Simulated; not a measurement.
## Is this Al2Cu3 stable against decomposition?

Theory: DFT PBE, scalar-relativistic, plane waves, PAW. All cells share a 420 eV cutoff and Γ-centred k meshes spaced at most about 0.3 Å⁻¹ (about 0.25 or finer for metals, 2π included). No spin polarisation.

Energies over the elements count from the elements' standard structures at the same level, with no fitted energy shifts.

All energies are static (0 K, no zero-point motion).

The competitors are the elements and 6 reference phases of this chemical system (from databases or known types: Al2Cu, Al3Cu, Al3Cu2, Al4Cu9, AlCu, AlCu3), relaxed at the same level; other known phases may be missing.

The candidate was reached from: Al and Cu ordered on fcc sites.

```xyz
5
Lattice="1.3726 0.7925 10.4083 -1.3726 0.7925 10.4083 0.0000 -1.5849 10.4083" Properties=species:S:1:pos:R:3 pbc="T T T"
Al    0.0000    0.0000    6.3811
Al    0.0000    0.0000   24.8437
Cu    0.0000    0.0000    0.0000
Cu    0.0000    0.0000   18.8127
Cu    0.0000    0.0000   12.4122
```

The lowest competing mixture at this composition:

```
 phase      space group             source  share of atoms  ΔE_f (eV/atom)
  AlCu      P-1 (No. 2)  Materials Project          0.4800          -0.220
Al4Cu9  P-43m (No. 215)  Materials Project          0.5200          -0.217
```

Q: What are the hull's energy here, the candidate's formation energy and its margin?

A: The hull lies at -0.218 eV/atom, the weighted sum of the last column. The candidate has -0.029 eV/atom, which is 189 meV/atom above it. The candidate matches no cell in the subsets of the Crystallography Open Database and the Materials Project at hand. It is metastable at best. Whether it is a true minimum wasn't tested by phonons.
